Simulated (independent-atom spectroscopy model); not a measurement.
**Er₃Ir: calculated X-ray and electron spectroscopy data**

Density 11.239 g/cm³ (from a DFT-relaxed cell); formula mass 694 g/mol; mass fractions Er 72.3 %, Ir 27.7 %.

**Photon attenuation.** Mixture-rule values, computed from tabulated elemental coefficients (Elam et al. 2002): photoabsorption, coherent and incoherent scattering.

```tsv
hν (keV)	μ/ρ (cm²/g)	half-value layer (mm)	photo (%)	coherent (%)	incoherent (%)
8.048	146.9	0.00420	96.5	3.4	0.0
10	256.4	0.00240	98.4	1.6	0.0
15	122.4	0.00504	97.8	2.2	0.1
17.48	82.13	0.00751	97.2	2.7	0.1
30	19.92	0.0310	93.9	5.6	0.4
33.7	14.64	0.0421	92.9	6.5	0.6
46.3	6.356	0.0970	89.2	9.2	1.6
50	5.204	0.119	88.1	10.0	1.9
629	0.09864	6.25	30.4	5.7	63.9
661.7	0.09349	6.60	28.6	5.5	66.0
```

**Electron-excited X-ray lines.** Calculated thin-foil intensities (RBEB ionisation, xraylib yields and rates) for an ideal detector. Only a fixed set of main lines is modelled (Kα, Kβ; from Sc Lℓ, Lη, Lα, Lβ1-4,6,15, Lγ1-3; from Gd Mα and Mβ, which are rough), and Siegbahn partners within 80 eV are merged at their weighted mean. Lines under 0.5 % are left out.

Conditions: 80 keV beam, spectrum up to 10 keV.

```csv
energy (keV),assignment,relative intensity
1.405,"Er Mα1,2",100.0
1.449,Er Mβ,34.2
1.979,"Ir Mα1,2",44.0
2.052,Ir Mβ,17.0
6.151,Er Lℓ,3.0
6.944,"Er Lα1,2",68.7
7.058,Er Lη,0.79
7.745,Er Lβ4,5.6
7.811,Er Lβ1,29.5
7.909,Er Lβ6,0.70
7.939,Er Lβ3,7.6
8.041,Ir Lℓ,1.1
8.189,"Er Lβ2,15",11.7
9.088,Er Lγ1,5.2
9.167,"Ir Lα1,2",22.2
9.412,"Er Lγ2,3",3.2
```

**Electron mean free paths.** Calculated: TPP-2M for λ, Dirac partial waves of free atoms for elastic scattering, and the effective attenuation length L = λ(1 − 0.738 ω), ω being the single-scattering albedo. The TPP-2M gap parameter is set to 0, which shortens the paths if the solid is an insulator. Both formulas are extrapolated above 2 keV.

TPP-2M valence count per formula unit: 36; free-electron plasmon energy 22.0 eV.

```csv
energy (eV),inelastic λ (nm),elastic (nm),transport (nm),albedo,attenuation length (nm)
200,0.601,0.371,2.51,0.193,0.515
500,1.03,0.624,2.42,0.299,0.802
700,1.30,0.738,2.88,0.311,0.999
771,1.39,0.774,3.10,0.310,1.07
903,1.56,0.836,3.50,0.308,1.20
1000,1.68,0.879,3.78,0.307,1.30
1400,2.16,1.04,5.25,0.292,1.70
5000,5.95,2.04,24.7,0.194,5.09
```
